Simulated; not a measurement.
Question: MoP in space group P-6m2 (No. 187; Mo on 1a, P on 1f) is relaxed with LDA (plane waves, PAW). What lattice parameters of the conventional cell result?

Answer: a = 3.191 Å, c = 3.157 Å.

Question: Is it a metal or does it have a gap at this level?

Answer: No gap at this level.

The LDA relaxation kept the symmetry of its start; of distortions, only those at the zone centre were tested. No spin polarisation was allowed. Scalar-relativistic: spin–orbit coupling is off unless named, which matters more the heavier the elements.

Potentials: the later of the program's two PAW sets.
